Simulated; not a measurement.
Input:

Input:
```yaml
crystal:
  lattice:
    - [0.0, 3.2878106961, 3.2878106961]
    - [3.2878106961, 0.0, 3.2878106961]
    - [3.2878106961, 3.2878106961, 0.0]
  atoms:
    - { symbol: Ag, position: [0.0, 0.0, 0.0] }
    - { symbol: I, position: [0.25, 0.25, 0.25] }
kpoints:
  mp_grid: { grid: [6, 6, 6] }
  band_path:
    path:
      - [[0.0, 0.0, 0.0], [0.5, 0.0, 0.5], [0.625, 0.25, 0.625]]  # Γ-X-U
      - [[0.375, 0.375, 0.75], [0.0, 0.0, 0.0], [0.5, 0.5, 0.5], [0.5, 0.25, 0.75], [0.5, 0.0, 0.5]]  # K-Γ-L-W-X
      - [VBM, CBM]
    npoints: 12
hamiltonian:
  xc: r2scan
  pseudopotentials: { paw: { folder: ./paw }, kind: paw_fr }
magnetization: { noncollinear: true, spin_orbit: true }
scf:
  n_extra_bands: 12
  convergence: { dr2_threshold: 0.0000000001 }
  occupations: { method: gaussian, width: 0.01 }
checkpoint: { write: soc.run }
output: { eigenvalues: true }
```

Output (shortened):

```
Pseudopotential: Ag, paw, valence charge 19
Pseudopotential: I, paw, valence charge 17
Functional definition: r2SCAN
non-collinear run that drives no moment, with spin-orbit …
Crystal: 2 atoms, lattice volume = 71.080 Å³
Basis set: ecut = 500 eV, 1807 PW (Γ), exchange–correlation on 144×144×144 points (64 copies of the dense FFT grid, shifted against one another)
Bands: 48, of which v1, the nominal top of the filled ones, is band 36 counted from 1 (35 counted from 0)
Symmetry: 24 space group operations + 24 with time reversal
k-points: 16 of 216 (time reversal used)
Projection manifold: j_resolved (fully-relativistic pseudo-atomic orbitals)
SCF iter   1: F=—  HF=-15113.793438 eV  |F-HF|=—  |Δ(HF+E_count)|=         —  Δρ=4.77e-2  dr2=2.44e0  dr2_τ=6.11e-3  dr2_m=0.00e0 (ungated)  ethr=3.10e-3  |M|=0.00e0 ∫|m|=0.00e0 μB  |m|>n=0.0e0 m-floor=0.0e0 τ_xc=0.0e0  β_m=0.30  ⟨swp⟩=9.6  Hψ=4122  notcnv=0  defer=14
preconditioner: auto → none
SCF iter   2: F=—  HF=-15113.013706 eV  |F-HF|=—  |Δ(HF+E_count)|=   7.80e-1  Δρ=1.21e-2  dr2=1.32e-1  dr2_τ=3.89e-3  dr2_m=0.00e0 (ungated)  ethr=3.10e-3  |M|=0.00e0 ∫|m|=0.00e0 μB  |m|>n=0.0e0 m-floor=0.0e0 τ_xc=0.0e0  β_m=0.34  ⟨swp⟩=3.0  Hψ=1342  notcnv=0  defer=96
SCF iter   3: F=—  HF=-15113.001628 eV  |F-HF|=—  |Δ(HF+E_count)|=   1.21e-2  Δρ=6.37e-3  dr2=1.44e-2  dr2_τ=6.83e-5  dr2_m=0.00e0 (ungated)  ethr=3.66e-4  |M|=0.00e0 ∫|m|=0.00e0 μB  |m|>n=0.0e0 m-floor=0.0e0 τ_xc=0.0e0  β_m=0.50  ⟨swp⟩=3.3  Hψ=1244  notcnv=0  defer=96
SCF iter   4: F=—  HF=-15113.016722 eV  |F-HF|=—  |Δ(HF+E_count)|=   1.51e-2  Δρ=1.85e-3  dr2=1.02e-3  dr2_τ=2.98e-5  dr2_m=0.00e0 (ungated)  ethr=3.99e-5  |M|=0.00e0 ∫|m|=0.00e0 μB  |m|>n=0.0e0 m-floor=0.0e0 τ_xc=0.0e0  β_m=0.61  ⟨swp⟩=2.5  Hψ=1071  notcnv=0  defer=96
SCF iter   5: F=—  HF=-15113.018990 eV  |F-HF|=—  |Δ(HF+E_count)|=   2.27e-3  Δρ=2.27e-4  dr2=2.17e-5  dr2_τ=1.84e-7  dr2_m=0.00e0 (ungated)  ethr=2.84e-6  |M|=0.00e0 ∫|m|=0.00e0 μB  |m|>n=0.0e0 m-floor=0.0e0 τ_xc=0.0e0  β_m=0.74  ⟨swp⟩=2.7  Hψ=1155  notcnv=0  defer=96
SCF iter   6: F=—  HF=-15113.018983 eV  |F-HF|=—  |Δ(HF+E_count)|=   7.32e-6  Δρ=3.40e-5  dr2=8.22e-7  dr2_τ=1.25e-8  dr2_m=0.00e0 (ungated)  ethr=6.04e-8  |M|=0.00e0 ∫|m|=0.00e0 μB  |m|>n=0.0e0 m-floor=0.0e0 τ_xc=0.0e0  β_m=0.69  ⟨swp⟩=2.0  Hψ=960  notcnv=0  defer=96
SCF iter   7: F=—  HF=-15113.018961 eV  |F-HF|=—  |Δ(HF+E_count)|=   2.21e-5  Δρ=8.42e-6  dr2=4.05e-8  dr2_τ=4.52e-10  dr2_m=0.00e0 (ungated)  ethr=2.28e-9  |M|=0.00e0 ∫|m|=0.00e0 μB  |m|>n=0.0e0 m-floor=0.0e0 τ_xc=0.0e0  β_m=0.81  ⟨swp⟩=2.4  Hψ=1232  notcnv=0  defer=96
SCF iter   8: F=—  HF=-15113.018961 eV  |F-HF|=—  |Δ(HF+E_count)|=   3.69e-9  Δρ=1.27e-6  dr2=1.69e-9  dr2_τ=2.50e-11  dr2_m=0.00e0 (ungated)  ethr=1.13e-10  |M|=0.00e0 ∫|m|=0.00e0 μB  |m|>n=0.0e0 m-floor=0.0e0 τ_xc=0.0e0  β_m=0.88  ⟨swp⟩=2.1  Hψ=977  notcnv=0  defer=96
SCF iter   9: F=-15113.018961 eV  HF=-15113.018961 eV  |F-HF|=1.82e-12  |Δ(HF+E_count)|=  1.53e-10  Δρ=9.45e-8  dr2=9.31e-12  dr2_τ=1.14e-13  dr2_m=0.00e0 (ungated)  ethr=1.00e-12  |M|=0.00e0 ∫|m|=0.00e0 μB  |m|>n=0.0e0 m-floor=0.0e0 τ_xc=0.0e0  ⟨swp⟩=12.9  Hψ=3452  notcnv=0
SCF 1 converged in 9 iterations: F = -15113.018961 eV  dr2 = 9.31e-12
NSCF: frozen V_eff on 16 k-points
NSCF: frozen V_eff on 16 k-points
NSCF: frozen V_eff on 2 k-points
NSCF: frozen V_eff on 2 k-points
NSCF: frozen V_eff on 2 k-points
NSCF: frozen V_eff on 4 k-points
NSCF: frozen V_eff on 7 k-points
NSCF: frozen V_eff on 2 k-points
NSCF: frozen V_eff on 5 k-points
NSCF: frozen V_eff on 2 k-points
NSCF: frozen V_eff on 87 k-points
SCF converged after 9 iterations
Magnetization: |M| = 0.0000 μB,  M = (+0.0000, +0.0000, +0.0000) μB
Absolute magnetization: 0.0000 μB (∫|m|)
  site 0: m = (+0.0000, +0.0000, +0.0000) μB, |m| = 0.0000 μB  (R = 1.17 Å)
  site 1: m = (+0.0000, +0.0000, +0.0000) μB, |m| = 0.0000 μB  (R = 1.17 Å)
Free energy (F): -15113.018961 eV
Harris-Foulkes:  -15113.018961 eV  (|F-HF|=1.82e-12)
Internal energy: -15113.018961 eV  (E = F + TS)
E sigma→0 (E₀):  -15113.018961 eV
Fermi energy:    7.024595 eV
--- Per-component energies (eV) ---
  E_band       = -827.929044
  E_kinetic    = 626.825947
  E_local      = -5663.826234  (includes V_loc(G=0)·N_el)
  E_nonlocal   = 151.418331
  E_hartree    = 2619.390390
  E_xc         = -250.309483
  E_vxc        = -338.574647  (∫ρ·V_xc dr)
  E_paw        = -8765.810239  (= ΣΔE_a)
  E_vpaw       = -865.505527  (= ΣTr[D̂ρ^β])
  E_aug_tail   = -0.000568  (compensation charges beyond the density's cutoff)
  E_vtau       = 22.952664  (kinetic-family band-sum trace: ∫τ·v_τ [+ j·A + Jᵃ·Aᵃ] dr)
  E_ewald      = -3830.284241
  E_core_change = -0.422864  (= ΣΔE_core)
  E_smearing   =  0.000000  (= −TS)
  E_closure    = 0.000000  (closes the sum)
  Σ components = -15113.018961   (vs F -15113.018961, Δ=0.00e0)
  [band-id]    e_kinetic+e_local+e_nonlocal+2·e_hartree+e_vxc+e_vpaw+e_augmentation_tail+e_vtau = -827.929253   (vs E_band -827.929044, Δ=-2.09e-4)
--- Band table (eV; the first three rows and the last of 16) ---
  k-point 0: bands = ["-86.8027", "-86.8027", "-52.9329", "-52.9329", "-47.9354", "-47.9354", "-47.9354", "-47.9354", "-40.5197", "-40.5197", "-40.5197", "-40.5197", "-38.8099", "-38.8099", "-38.8069", "-38.8069", "-38.8069", "-38.8069", "-6.9512", "-6.9512", …
  k-point 1: bands = ["-86.8027", "-86.8027", "-52.9329", "-52.9329", "-47.9354", "-47.9354", "-47.9354", "-47.9354", "-40.5197", "-40.5197", "-40.5197", "-40.5197", "-38.8099", "-38.8099", "-38.8069", "-38.8069", "-38.8069", "-38.8069", "-6.8853", "-6.8853", …
  k-point 2: bands = ["-86.8027", "-86.8027", "-52.9329", "-52.9329", "-47.9355", "-47.9355", "-47.9354", "-47.9354", "-40.5198", "-40.5198", "-40.5197", "-40.5197", "-38.8099", "-38.8099", "-38.8070", "-38.8070", "-38.8069", "-38.8068", "-6.7481", "-6.7481", …
  k-point 15: bands = ["-86.8027", "-86.8027", "-52.9330", "-52.9330", "-47.9355", "-47.9355", "-47.9354", "-47.9354", "-40.5198", "-40.5198", "-40.5197", "-40.5197", "-38.8099", "-38.8098", "-38.8070", "-38.8069", "-38.8069", "-38.8069", "-6.5883", …
```

Cost: about 2.3 core-minutes (a rough figure) on shared cores.

Space group F-43m (zinc blende). The cell was relaxed with r²SCAN under the symmetry of its start. The run is not spin-polarised.

Potentials: the earlier of the program's two PAW sets.

The program is a plane-wave DFT code.
